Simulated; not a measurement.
Input file for the program:

Input:
```yaml
crystal:
  lattice:
    - [3.4178223279, 0.0, 0.0]
    - [-1.708911164, 2.9599209616, 0.0]
    - [0.0, 0.0, 6.0542391627]
  atoms:
    - { symbol: In, position: [0.6666666667, 0.3333333333, 0.7623043427] }
    - { symbol: In, position: [0.3333333333, 0.6666666667, 0.2376956573] }
    - { symbol: O, position: [0.6666666667, 0.3333333333, 0.3463270508] }
    - { symbol: O, position: [0.3333333333, 0.6666666667, 0.6536729492] }
    - { symbol: O, position: [0.0, 0.0, 0.0] }
kpoints:
  mp_grid: { grid: [9, 9, 5] }
  band_path:
    path:
      - [[0.0, 0.0, 0.0], [0.5, 0.0, 0.0], [0.3333333333, 0.3333333333, 0.0], [0.0, 0.0, 0.0], [0.0, 0.0, 0.5], [0.5, 0.0, 0.5], [0.3333333333, 0.3333333333, 0.5], [0.0, 0.0, 0.5]]  # Γ-M-K-Γ-A-L-H-A
      - [[0.5, 0.0, 0.5], [0.5, 0.0, 0.0]]  # L-M
      - [[0.3333333333, 0.3333333333, 0.5], [0.3333333333, 0.3333333333, 0.0]]  # H-K
      - [VBM, CBM]
    npoints: 12
hamiltonian:
  xc: r2scan
  dispersion: d4
  pseudopotentials: { paw: { folder: ./paw }, kind: paw }
scf:
  n_extra_bands: 10
  convergence: { dr2_threshold: 0.0000000001 }
  occupations: { method: fixed }
checkpoint: { write: static.run }
output:
  forces: true
  stress: true
  eigenvalues: true
  cutoff_correction: 700 eV
  dos:
    e_range: [-15.0, 12.0]
    de: 0.05
    nscf_kmesh: { grid: [14, 14, 7] }
    projected: { site_lists: { cell: [In, O] } }
```

Output (shortened):

```
Pseudopotential: In, paw, valence charge 13
Pseudopotential: O, paw, valence charge 6
Functional definition: r2SCAN
Crystal: 5 atoms, lattice volume = 61.248 Å³
Basis set: ecut = 500 eV, 1571 PW (Γ), exchange–correlation on 100×100×180 points (64 copies of the dense FFT grid, shifted against one another)
Bands: 32, of which v1, the nominal top of the filled ones, is band 22 counted from 1 (21 counted from 0)
Symmetry: 12 space group operations
Space group: P-3m1 (ITA 164), of the structure as read, at distance tolerance 3.9e-5 Å
k-points: 50 of 405
SCF iter   1: F=—  HF=-12930.930646 eV  |F-HF|=—  |Δ(HF+E_count)|=         —  Δρ=7.49e-2  dr2=2.50e0  dr2_τ=2.43e-1  ethr=3.10e-3  ⟨swp⟩=5.1  Hψ=5690  notcnv=0  defer=397
preconditioner: auto → Resta (q_TF=auto, 2.582 Å⁻¹)
SCF iter   2: F=—  HF=-12930.639414 eV  |F-HF|=—  |Δ(HF+E_count)|=   2.91e-1  Δρ=3.81e-2  dr2=5.91e-1  dr2_τ=3.18e-2  ethr=3.10e-3  ⟨swp⟩=3.0  Hψ=3200  notcnv=0  defer=400
SCF iter   3: F=—  HF=-12930.620747 eV  |F-HF|=—  |Δ(HF+E_count)|=   1.87e-2  Δρ=1.23e-2  dr2=9.15e-2  dr2_τ=1.05e-2  ethr=1.34e-3  ⟨swp⟩=3.1  Hψ=2533  notcnv=0  defer=400
SCF iter   4: F=—  HF=-12930.608533 eV  |F-HF|=—  |Δ(HF+E_count)|=   1.22e-2  Δρ=4.77e-3  dr2=1.25e-2  dr2_τ=1.44e-3  ethr=2.08e-4  ⟨swp⟩=2.0  Hψ=2468  notcnv=0  defer=400
SCF iter   5: F=—  HF=-12930.608275 eV  |F-HF|=—  |Δ(HF+E_count)|=   2.58e-4  Δρ=1.67e-3  dr2=1.28e-3  dr2_τ=1.61e-4  ethr=2.83e-5  ⟨swp⟩=2.0  Hψ=2298  notcnv=0  defer=400
SCF iter   6: F=—  HF=-12930.608386 eV  |F-HF|=—  |Δ(HF+E_count)|=   1.11e-4  Δρ=5.32e-4  dr2=1.81e-4  dr2_τ=1.28e-5  ethr=2.92e-6  ⟨swp⟩=2.0  Hψ=2526  notcnv=0  defer=400
SCF iter   7: F=—  HF=-12930.608402 eV  |F-HF|=—  |Δ(HF+E_count)|=   1.67e-5  Δρ=1.10e-4  dr2=6.62e-6  dr2_τ=4.03e-7  ethr=4.11e-7  ⟨swp⟩=2.5  Hψ=2351  notcnv=0  defer=265
SCF iter   8: F=—  HF=-12930.608401 eV  |F-HF|=—  |Δ(HF+E_count)|=   1.68e-6  Δρ=2.16e-5  dr2=2.69e-7  dr2_τ=1.53e-8  ethr=1.50e-8  ⟨swp⟩=2.3  Hψ=2077  notcnv=0  defer=179
SCF iter  11: F=-12930.608402 eV  HF=-12930.608402 eV  |F-HF|=1.09e-11  |Δ(HF+E_count)|=  9.09e-12  Δρ=7.64e-8  dr2=2.88e-12  dr2_τ=2.25e-13  ethr=1.00e-12  ⟨swp⟩=10.1  Hψ=8611  notcnv=0
SCF 1 converged in 11 iterations: F = -12930.608402 eV  dr2 = 2.88e-12
NSCF: frozen V_eff on 34 k-points
NSCF: frozen V_eff on 34 k-points
NSCF: frozen V_eff on 34 k-points
NSCF: frozen V_eff on 34 k-points
NSCF: frozen V_eff on 34 k-points
NSCF: frozen V_eff on 8 k-points
NSCF: frozen V_eff on 15 k-points
NSCF: frozen V_eff on 29 k-points
NSCF: frozen V_eff on 8 k-points
NSCF: frozen V_eff on 18 k-points
NSCF: frozen V_eff on 18 k-points
NSCF: frozen V_eff on 4 k-points
NSCF: frozen V_eff on 14 k-points
NSCF: frozen V_eff on 4 k-points
NSCF: frozen V_eff on 124 k-points
NSCF: frozen V_eff on 144 k-points
SCF converged after 11 iterations
Free energy (F): -12930.608402 eV
Harris-Foulkes:  -12930.608402 eV  (|F-HF|=1.09e-11)
Internal energy: -12930.608402 eV  (E = F + TS)
E sigma→0 (E₀):  -12930.608402 eV
Estimated correction to a cutoff of 700 eV: -0.011317 eV
Fermi energy:    9.464778 eV
--- Per-component energies (eV) ---
  E_band       = 16.438447
  E_kinetic    = 950.864928
  E_local      = -2623.404177  (includes V_loc(G=0)·N_el)
  E_nonlocal   = 815.959950
  E_hartree    = 1027.592538
  E_xc         = -473.132067
  E_vxc        = -490.978172  (∫ρ·V_xc dr)
  E_paw        = -8975.392491  (= ΣΔE_a)
  E_vpaw       = -722.731485  (= ΣTr[D̂ρ^β])
  E_aug_tail   = 0.000568  (compensation charges beyond the density's cutoff)
  E_vtau       = 31.541790  (kinetic-family band-sum trace: ∫τ·v_τ [+ j·A + Jᵃ·Aᵃ] dr)
  E_ewald      = -3654.428965
  E_disp       = -0.503962  (pairwise vdW)
  E_core_change = 1.835276  (= ΣΔE_core)
  E_smearing   =  0.000000  (= −TS)
  E_closure    = 0.000000  (closes the sum)
  Σ components = -12930.608402   (vs F -12930.608402, Δ=0.00e0)
  [band-id]    e_kinetic+e_local+e_nonlocal+2·e_hartree+e_vxc+e_vpaw+e_augmentation_tail+e_vtau = 16.438477   (vs E_band 16.438447, Δ=3.02e-5)
--- Forces (eV/Å), atoms counted from 1 ---
  atom   1  In     0.00000000     0.00000000    -0.00028550
  atom   2  In     0.00000000     0.00000000     0.00028550
  atom   3  O      0.00000000     0.00000000    -0.00055313
  atom   4  O      0.00000000     0.00000000     0.00055313
  atom   5  O      0.00000000     0.00000000     0.00000000
  max |Σ_I F_I| component: 9.25e-18 eV/Å
--- Stress (GPa, compression-positive) ---
        0.008130       0.000000       0.000000
        0.000000       0.008130       0.000000
        0.000000       0.000000       0.003272
  P = ⅓ Tr σ = 0.0065 GPa (0.065 kbar)
--- Band table (eV; the first three rows and the last of 50) ---
  k-point 0: bands = ["-9.4387", "-8.4538", "-7.6850", "-3.5846", "-3.5846", "-3.5479", "-3.5479", "-3.4193", "-3.2166", "-3.2166", "-3.1189", "-3.1189", "-2.7910", "5.4647", "6.4938", "8.1704", "8.1704", "8.4032", "8.4032", "8.8815", "8.8815", "9.4407", …
  k-point 1: bands = ["-9.3777", "-8.5866", "-7.6094", "-3.6060", "-3.6060", "-3.5292", "-3.5292", "-3.4193", "-3.2104", "-3.2104", "-3.1219", "-3.1219", "-2.8109", "5.5419", "6.6240", "8.1082", "8.1082", "8.4923", "8.4923", "8.8118", "8.8572", "8.8572", …
  k-point 2: bands = ["-9.2264", "-8.8282", "-7.5131", "-3.6266", "-3.6266", "-3.5133", "-3.5133", "-3.4186", "-3.1981", "-3.1981", "-3.1287", "-3.1287", "-2.8436", "5.6731", "6.9642", "8.0059", "8.0432", "8.0432", "8.6268", "8.6268", "8.7917", "8.7917", …
  k-point 49: bands = ["-8.6484", "-8.6484", "-7.8083", "-3.4151", "-3.3782", "-3.3782", "-3.2017", "-3.1581", "-3.1581", "-3.1564", "-2.9082", "-2.2839", "-2.2839", "4.2842", "4.2842", "5.0006", "7.0422", "7.1832", "7.1832", "8.5697", "8.5697", "9.0174", …
```

Cost: very roughly 40 core-seconds on shared cores.

The start of the workflow was typed in or built on a structure type; neither database checked (COD, Materials Project) lists it. It is not the phase usual at ambient conditions (space group No. 206). Symmetry was held in the r²SCAN+D4 relaxation. At this level the phase is mechanically unstable. The volume moved by -25 % from the start of the relaxation. Spin–orbit coupling is left out wherever it is not named.

Potentials: the earlier of the program's two PAW sets. The files were generated under PBE; for other functionals the program regenerates the frozen cores, and for LDA and PBEsol the local potential too.

The program is a plane-wave DFT code.
